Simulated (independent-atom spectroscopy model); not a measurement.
## X-ray reflectivity of Nb₂O₅ / CaF₂ / Si

Model calculation of the specular X-ray reflectivity by Parratt recursion with Névot-Croce roughness and Henke factors; no beam divergence or background; θ is the grazing angle of incidence, not 2θ. Photon energy 8047.8 eV; layers from the top.

```
layer  density (g/cm³)  thickness (nm)  roughness of its top (nm)
Nb₂O₅             4.18            13.5                       0.28
 CaF₂             3.15            3.12                       0.84
   Si             2.33       substrate                       0.64
```

(θ (°), log₁₀ R): (0.100, -0.01), (0.150, -0.02), (0.200, -0.04), (0.250, -0.14), (0.300, -0.41), (0.350, -1.02), (0.400, -1.82), (0.450, -1.87), (0.500, -1.90), (0.550, -2.13), (0.600, -2.45), (0.650, -2.65), (0.700, -2.73), (0.750, -2.84), (0.800, -3.02), (0.850, -3.13), (0.900, -3.16), (0.950, -3.23), (1.000, -3.40), (1.050, -3.63), (1.100, -3.72), (1.150, -3.66), (1.200, -3.64), (1.250, -3.76), (1.300, -3.98), (1.350, -4.17), (1.400, -4.15), (1.450, -4.08), (1.500, -4.12), (1.550, -4.26), (1.600, -4.44), (1.650, -4.51), (1.700, -4.49), (1.750, -4.49), (1.800, -4.58), (1.850, -4.70), (1.900, -4.79), (1.950, -4.81), (2.000, -4.83), (2.050, -4.89)

The reflectivity stays below one half from 0.3° on. Away from its ends the grid shows 3 minima deeper than 0.02 in log₁₀ R, and log₁₀ R is -4.9 at 2.05°.
